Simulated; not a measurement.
TiPbO$_{3}$:
```cif
data_O3PbTi
_chemical_formula_sum 'Ti1 Pb1 O3'
_space_group_name_H-M_alt 'P4mm'
_space_group_IT_number 99
_space_group_name_Hall 'P 4 -2'
_cell_length_a 3.84271
_cell_length_b 3.84271
_cell_length_c 4.48549
_cell_angle_alpha 90.000
_cell_angle_beta 90.000
_cell_angle_gamma 90.000
loop_
_atom_site_label
_atom_site_type_symbol
_atom_site_symmetry_multiplicity
_atom_site_Wyckoff_symbol
_atom_site_fract_x
_atom_site_fract_y
_atom_site_fract_z
_atom_site_occupancy
Ti1 Ti 1 b 0.50000 0.50000 0.59188 1
Pb1 Pb 1 a 0.00000 0.00000 0.14038 1
O1 O 2 c 0.00000 0.50000 0.48894 1
O2 O 1 b 0.50000 0.50000 0.98006 1
```

Relaxed with r²SCAN. r²SCAN in a plane-wave PAW code gives a gap of 2.16 eV.

Problem. What gap does HSE06 give on the same cell (PAW)?

Solution. 3.07 eV, 0.91 eV more. The hybrid was solved on a coarser mesh and at special points; its gap is the smallest among all of these.

```csv
k,v1 r²SCAN,c1 r²SCAN,v1 HSE06,c1 HSE06
Γ,-1.46,2.16,-1.78,3.08
Z,-1.03,2.16,-1.14,3.07
M,-0.61,3.25,___,___
A,-0.62,3.43,___,___
R,-0.94,3.32,___,___
X,0.00,3.44,___,___
```

Problem. Top valence (v1) and lowest conduction level (c1) in eV from each method's valence maximum (which need not be a listed point): supply the withheld HSE06 values.

Solution. 
- X, v1 HSE06: 0.00
- X, c1 HSE06: 4.00
- A, v1 HSE06: -0.90
- A, c1 HSE06: 4.35
- R, v1 HSE06: -0.97
- R, c1 HSE06: 4.33
- M, v1 HSE06: -0.89
- M, c1 HSE06: 4.15

Cost on shared cores: the r²SCAN run (SCF on a 7×7×6 mesh, then bands and DOS) about 50 core-seconds (a rough figure), the HSE06 run (SCF on 4×4×4, then a few points) very roughly 60 core-seconds; the tasks are unlike.

Its axis ratio c/a = 1.17 departs by over 6 % from that of the usual cell of this phase: another minimum, or an error of the functional. Symmetry was held in the r²SCAN relaxation; phonons on a q-mesh show no instability. The run is not spin-polarised. Spin–orbit coupling is left out wherever it is not named.

Potentials: the earlier of the program's two PAW sets.
